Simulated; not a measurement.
GaMo3N (anti-perovskite), relaxed with PBEsol (plane waves, PAW): a = b = c = 4.062 Å, α = β = γ = 90.00°.

```
Property              Result
--------------------  ------
ΔH_f (eV/atom)         -0.26
B₀ by P(V) fit (GPa)     264
K_Hill (GPa)             265
G_Hill (GPa)             124
Θ_D (K)                  514
```

Task: The same phase is relaxed and computed with r²SCAN in the same code. What are the cell and these values now?

Result: a = 4.085 Å, b = 4.085 Å, c = 4.085 Å, α = 90.00°, β = 90.00°, γ = 90.00°.

* **ΔH_f (eV/atom)**: -0.18
* **B₀ by P(V) fit (GPa)**: 258
* **K_Hill (GPa)**: 259
* **G_Hill (GPa)**: 121
* **Θ_D (K)**: 508

Typed or built starts, not in the databases checked: GaMo3N, anti-perovskite. Began spin-polarised and lost the moments: GaMo3N, anti-perovskite with PBEsol; GaMo3N, anti-perovskite with r²SCAN. All cells were relaxed under the symmetry of their starts (and spin orders); stability against distortions was not tested throughout. Spin–orbit coupling is left out wherever it is not named.

Potentials: the later of the program's two PAW sets.

The program is a plane-wave DFT code.

Formation energies count from the lowest solids of the elements computed at the same level, not from gases.
